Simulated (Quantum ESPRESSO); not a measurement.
```yaml
crystal:
  lattice:
    - [1.48165, 0.85543, 4.27936]
    - [-1.48165, 0.85543, 4.27936]
    - [0.00000, -1.71087, 4.27936]
  atoms:
    - { symbol: Li, position: [0.00000, 0.00000, 0.00000] }
    - { symbol: H, position: [0.50000, 0.50000, 0.50000] }
    - { symbol: F, position: [0.41183, 0.41183, 0.41183] }
    - { symbol: F, position: [0.58817, 0.58817, 0.58817] }
```
The cell was made here from a computed Materials Project entry: strained by -2 % along the unique axis and by +1 % across it, atoms relaxed (PBE without dispersion, pw.x of a modified build of Quantum ESPRESSO, symmetry kept). The parent is LiHF2 in R-3m; whether this form has been observed was not checked. Stability against distortions was not tested.

A lattice sum over point charges, one formal value an element (Li +1, H +1, F -1), with no Sternheimer factor, costs far less than a self-consistent run. Taken along the main axis of each site's self-consistent tensor, it gives:

```tsv
site	V along that axis, point charges (a.u.)
H (atom 2)	-0.393
F (atoms 3, 4)	0.173
```

How do the values of PBE PAW (JTH datasets; density from pw.x of Quantum ESPRESSO, gradients reconstructed from it by a script) compare?


```csv
site,"Vzz, PAW (a.u.)",PAW over point charges
H,0.098,-0.2
F,1.043,6.0
```
Along that axis the sign differs on H.  Cores are frozen. Against all-electron runs on small test molecules, this scheme's |Vzz| missed by −3 to +1 % on H, −6 to +4 % (−29 % in KF) on F.
